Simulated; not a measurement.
The relaxed structure here is a generated cell of As: the first start was made by placing the elements on the sites of a structure type, and the end was not matched to a known phase here, so it may be hypothetical. Known forms of As include space group No. 166.

One stationary structure of As. Computed with PBE (plane waves to 420 eV, PAW, scalar-relativistic).

```
CELL_PARAMETERS angstrom
      3.67251     0.00000     0.00000
     -1.83626     3.18049     0.00000
      0.00000     0.00000     3.55929
ATOMIC_POSITIONS crystal
  As 0.33333 0.66667 0.25000
  As 0.66667 0.33333 0.75000
```

Problem. Find the space group and the Wyckoff positions (tolerance 0.01 Å).

Solution. Space group P6₃/mmc (No. 194); a = b = 3.6725 Å, c = 3.5593 Å, α = β = 90.00°, γ = 120.00°

```
atom  site  symmetry       x       y       z
----  ----  --------  ------  ------  ------
As      2c      -6m2  0.3333  0.6667  0.2500
```

Problem. Give the shortest distances between elements (the closest pairs, up to four, under 3.6 Å).

Solution. As–As 2.77 Å.

| Quantity | Value |
|---|---|
| Volume per atom | 20.79 Å³ |
| Band gap | no gap (metallic) |
| Density of states at the Fermi level | about 0.53 states/eV/atom (0.05 eV Fermi–Dirac broadening, 15×15×13 k-mesh) |

No spin polarisation in the result.

The run could not lose the symmetry of its start, so the end can be a saddle point.

All atoms sit on sites fixed by symmetry, so only the cell could relax.
